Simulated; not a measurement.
Rigid (100) slab of LaAg, space group Pm-3m (No. 221):

```yaml
crystal:
  lattice:
    - [3.83065, 0.00000, 0.00000]
    - [0.00000, 3.83065, 0.00000]
    - [0.00000, 0.00000, 22.74597]
  atoms:
    - { symbol: Ag, position: [0.50000, 0.50000, 0.37369] }
    - { symbol: La, position: [0.00000, 0.00000, 0.45790] }
    - { symbol: Ag, position: [0.50000, 0.50000, 0.54585] }
    - { symbol: La, position: [0.00000, 0.00000, 0.62180] }
```

All numbers below come from DFT PBE, scalar-relativistic, plane waves, PAW. Plane waves to 420 eV, a k mesh through Γ of 8×8×1 on the computed 5-atom cell and Gaussian smearing (0.10 eV); no spin polarisation. A dipole correction removes the field between periodic images along c.

An adatom of O is held over the places (i/4, j/4) of the 1×1 surface cell, counted from the highest atom (La), and only its height relaxes; one adatom per 14.7 Å².

(1) Among these places, where is the adatom most and least stable, and how far apart in energy?

The slab is thin and held rigid, with forces of up to 1.8 eV/Å left on its atoms, so relaxing it could reorder the places.

Without spin polarisation weakly bound places lie too high for an open-shell atom.

Spin-orbit coupling is left out, which matters for the bands of heavy elements. Spin polarisation was left out, and a magnetic state may lie lower.

Results:

(1) Lowest at (i, j) = (1, 2), (2, 1), (2, 3), (3, 2); highest at (0, 0), 1.97 eV above. All energies in eV:

```csv
i,j=0,j=1,j=2,j=3
0,1.97,1.46,0.18,1.46
1,1.46,1.02,0.00,1.02
2,0.18,0.00,0.34,0.00
3,1.46,1.02,0.00,1.02
```

Heights over the highest slab atom in Å:

| i | j=0 | j=1 | j=2 | j=3 |
| --- | --- | --- | --- | --- |
| 0 | 1.81 | 1.57 | 0.96 | 1.57 |
| 1 | 1.57 | 1.30 | 0.65 | 1.30 |
| 2 | 0.96 | 0.65 | 0.52 | 0.65 |
| 3 | 1.57 | 1.30 | 0.65 | 1.30 |

Wall times, where recorded: PBE cell relaxation (2 atoms), 17 s; PBE relaxation (7 runs, 4 to 5 atoms), 49 s to 3.7 min each. They ran on 2 threads of Arm Neoverse V1. Launch command: `dft run input.yaml --threads 2 --pin off --max-ram 5632MiB --backend cpu --events-out ev --progress --plain --runs-dir out`. This isn't a like-for-like benchmark. The hosts were shared with other jobs. The program was a development build.
